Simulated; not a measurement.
Consider the following.

CdGeAs$_{2}$:
```xyz
8
Lattice="-2.9905 2.9905 5.6493 2.9905 -2.9905 5.6493 2.9905 2.9905 -5.6493" Properties=species:S:1:pos:R:3 pbc="T T T"
Cd     0.0000     2.9905     2.8247
Cd     0.0000     0.0000     0.0000
Ge     2.9905     0.0000     2.8247
Ge     0.0000     0.0000     5.6493
As     1.4953     1.6670    -1.4123
As     1.4953     1.3235     4.2370
As     4.3141     1.4953     1.4123
As    -1.3235     1.4953     7.0617
```

This is the r²SCAN-relaxed structure.

All from DFT-r²SCAN with PAW potentials, unless another level is named. Give the Bader charges.

Cd +0.56, Ge +0.54, As -0.55 e.

Space group I-42d (chalcopyrite). The r²SCAN relaxation kept the symmetry of its start.

Potentials: the later of the program's two PAW sets.
